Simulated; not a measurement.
FePt:
```
CELL_PARAMETERS angstrom
      2.73016     0.00000     0.00000
      0.00000     2.73016     0.00000
      0.00000     0.00000     3.72987
ATOMIC_POSITIONS crystal
  Fe 0.00000 0.00000 0.00000
  Pt 0.50000 0.50000 0.50000
```
The run started spin-polarised and ended ferromagnetic.

Relaxed with r²SCAN. Special points in fractions of this cell's reciprocal vectors: Γ (0.000, 0.000, 0.000); X (0.000, 0.500, 0.000); M (0.500, 0.500, 0.000); Z (0.000, 0.000, 0.500); R (0.000, 0.500, 0.500); A (0.500, 0.500, 0.500).

### Question
List the band energies nearest the Fermi level at these points for r²SCAN (plane waves, PAW).

### Answer
In eV from the Fermi level; about four levels below and three above (degenerate sets whole), none deeper than 8.9 eV; … stands for higher levels left out; points with the same levels are listed once.

```csv
k,below,above
Γ ↑,-2.81 -0.98 -0.98 -0.86,2.22 9.76 11.91 11.91
X ↑,-3.23 -2.96 -1.89 -0.60,1.91 10.54 10.55
M ↑,-2.14 -1.24 -1.24 -1.16,0.37 1.53 1.53
Z ↑,-3.00 -2.43 -2.43 -1.06,15.83 15.92 …
R ↑,-1.06 -0.92 -0.76 -0.58,4.53 6.70 16.63
A ↑,-4.46 -4.46 -3.48 -2.13 -2.05,0.37 6.83 6.83
Γ ↓,-2.49 -2.49 -0.89 -0.79,1.00 2.00 2.00
X ↓,-2.70 -1.53 -1.11 -0.65,1.05 1.12 2.43
M ↓,-6.82 -5.30 -5.30 -5.05,1.06 1.34 1.34
Z ↓,-2.10 -2.10 -1.50 -0.74,0.65 0.76 0.76
R ↓,-2.33 -1.06 -0.65 -0.23,1.09 1.82 1.99
A ↓,-1.80 -1.63 -1.35 -1.35,1.07 1.32 1.93
```

Space group P4/mmm (L1₀ or tetragonal B2). The r²SCAN relaxation kept the symmetry of its start. Spin order of the final state: ferromagnetic, chosen from 5 collinear starts compared on coarse meshes (ties went to the first, and starts can fall back to one state), not a proven ground state. Textbook magnetic order: ferromagnetic. Other orbital occupations within this spin state were not tried. For itinerant 3d metals, meta-GGAs of the SCAN family and hybrids are commonly reported to give too large moments. Scalar-relativistic: spin–orbit coupling is off unless named, which matters more the heavier the elements.

Potentials: the later of the program's two PAW sets.
